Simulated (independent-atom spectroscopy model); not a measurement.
Simulated ion backscattering from a thin film (Rutherford cross sections with L'Ecuyer screening, mean atomic weights, no energy loss or resonances); ideal resolution, and atoms about as light as the ion give no peak. Conditions: 1 MeV ⁴He ions, scattering angle 170°.

Q: Which composition gives this spectrum?

```
energy (keV)  relative intensity
         834                 4.8
         922               100.0
```

In this model the signal per atom, relative to the largest, is 0.242 for the peak at 834, 1.00 for the peak at 922.

A. Sr₃Pt₂
B. SrPt₂
C. Sr₂Pt₃
D. SrPt₅

A: D. Assignments: 834 Sr, 922 Pt. Intensity over signal per atom gives Sr 4.8/0.242 ≈ 20, Pt 100.0/1.00 ≈ 100, in the ratio 1 : 5.
